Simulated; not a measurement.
Cr₃GeN:
```cif
data_Cr3GeN
_chemical_formula_sum 'Ge1 N1 Cr3'
_space_group_name_H-M_alt 'P 1'
_space_group_IT_number 1
_cell_length_a 3.77308
_cell_length_b 3.77308
_cell_length_c 3.77308
_cell_angle_alpha 90.000
_cell_angle_beta 90.000
_cell_angle_gamma 90.000
loop_
_space_group_symop_operation_xyz
  'x, y, z'
loop_
_atom_site_label
_atom_site_type_symbol
_atom_site_fract_x
_atom_site_fract_y
_atom_site_fract_z
_atom_site_occupancy
Ge1 Ge 0.00000 0.00000 0.00000 1
N1 N 0.50000 0.50000 0.50000 1
Cr1 Cr 0.00000 0.50000 0.50000 1
Cr2 Cr 0.50000 0.50000 0.00000 1
Cr3 Cr 0.50000 0.00000 0.50000 1
```

This is the PBEsol-relaxed structure.

### Question
All from plane-wave PAW PBEsol, unless another level is named. Estimate the electronic character.

### Answer
metallic (no gap).

### Question
Next, the formation energy from the elements (no fitted shifts)?

### Answer
-0.32 eV/atom.

### Question
And the density of states at the Fermi level?

### Answer
0.85 states/eV per atom (mean over ±0.08 eV).

### Question
Give the gap with spin–orbit coupling.

### Answer
none (metallic).

Space group Pm-3m (anti-perovskite). A made-up cell: these elements were put on the sites of a structure type; neither database checked (COD, Materials Project) lists it. COD files the formula under space group No. 113. Its standing as an ambient phase is unchecked. The cell was relaxed with PBEsol under the symmetry of its start. At this level the phase is dynamically unstable (imaginary phonons). The workflow began spin-polarised and lost its moments. The references are the lowest solids computed at this level, not always the standard phases (solids in place of the gases). Scalar-relativistic: spin–orbit coupling is off unless named, which matters more the heavier the elements.

Potentials: the earlier of the program's two PAW sets. The files were generated under PBE; for other functionals the program regenerates the frozen cores, and for LDA and PBEsol the local potential too.
